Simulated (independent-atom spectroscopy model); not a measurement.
CaB₄O₇: photoelectron survey

Material: CaB₄O₇, density 3.369 g/cm³ (from a DFT-relaxed cell). Peak areas are calculated for a homogeneous solid (computed cross sections, dipole angular factors, TPP-2M paths, tabulated binding energies of the elements, no chemical shifts). The TPP-2M gap parameter is set to 0, which shortens the paths if the solid is an insulator. Listed are full shells bound by more than 14 eV, with kinetic energy above 150 eV and area above 1 % of the strongest (a doublet is listed only if both partners pass the cuts on binding and kinetic energy, and then whole if its stronger partner passes 1 %); Auger lines and the 2s levels of N, O and F are left out, and shallow levels are bands in real solids.

Input settings:

```yaml
task: "xps"
elements: ["Ca", "B", "O"]
counts: [1, 4, 7]
density: 3.369   # g/cm^3
photon_energy: 1486.7   # eV
source_analyser_angle: 54.7   # deg
valence_electrons: 56
tpp_gap_parameter: 0.0   # eV
```

Conditions: photon energy 1486.7 eV, 54.7° between source and analyser.

| binding energy (eV) | assignment | relative intensity |
| --- | --- | --- |
| 25.4 | Ca 3p | 3.4 |
| 44.3 | Ca 3s | 2.4 |
| 188.0 | B 1s | 12.0 |
| 346.2 | Ca 2p3/2 | 18.5 |
| 349.7 | Ca 2p1/2 | 9.5 |
| 438.4 | Ca 2s | 13.8 |
| 532.0 | O 1s | 100.0 |

**Question.** How do the shares of the listed intensity compare with the atomic fractions?

**Answer.** O: 62.7 % of the intensity, 58.3 % of the atoms; Ca: 29.8 % of the intensity, 8.3 % of the atoms; B: 7.5 % of the intensity, 33.3 % of the atoms. Subshell cross sections and mean free paths differ from peak to peak.
